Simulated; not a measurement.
LaOF:
```
CELL_PARAMETERS angstrom
      2.00665     1.15854     6.68951
     -2.00665     1.15854     6.68951
      0.00000    -2.31708     6.68951
ATOMIC_POSITIONS crystal
  La 0.74175 0.74175 0.74175
  La 0.25825 0.25825 0.25825
  O  0.62311 0.62311 0.62311
  O  0.37689 0.37689 0.37689
  F  0.87102 0.87102 0.87102
  F  0.12898 0.12898 0.12898
```

Relaxed with PBEsol. Special points in fractions of this cell's reciprocal vectors: Γ (0.000, 0.000, 0.000); T (0.500, 0.500, 0.500); H2 (0.813, 0.187, 0.500); H0 (0.500, -0.187, 0.187); L (0.500, 0.000, 0.000); S0 (0.343, -0.343, 0.000); S2 (0.657, 0.000, 0.343); F (0.500, 0.000, 0.500).

Q: List the band energies nearest the valence-band maximum at these points for the unnamed program at the PBEsol with spin–orbit coupling level (PAW).

A: In eV from the valence-band maximum; about four levels below and three above (degenerate sets whole), none deeper than 8.9 eV; points with the same levels are listed once.

| k | below | above |
|---|---|---|
| Γ | -1.23 -1.23 -0.50 -0.50 | 4.58 4.58 5.22 5.22 |
| T | -1.28 -1.28 -0.72 -0.72 | 4.83 4.83 5.27 5.27 |
| H2 | -0.96 -0.96 -0.01 -0.01 | 4.23 4.23 4.94 4.94 |
| L | -0.55 -0.55 -0.43 -0.43 | 4.51 4.51 4.97 4.97 |
| S0 | -1.01 -1.01 0.00 0.00 | 4.22 4.22 4.94 4.94 |
| F | -0.61 -0.61 -0.44 -0.44 | 4.56 4.56 5.04 5.04 |

Space group R-3m. The first step of the workflow began from a Materials Project structure, measured or hypothetical; the Crystallography Open Database files this formula in space group No. 166, but the cells were not matched. Whether it is the stable phase at ambient conditions was not checked. The cell was relaxed with PBEsol under the symmetry of its start; whether a distortion lowers the energy is not shown.

Potentials: the later of the program's two PAW sets.
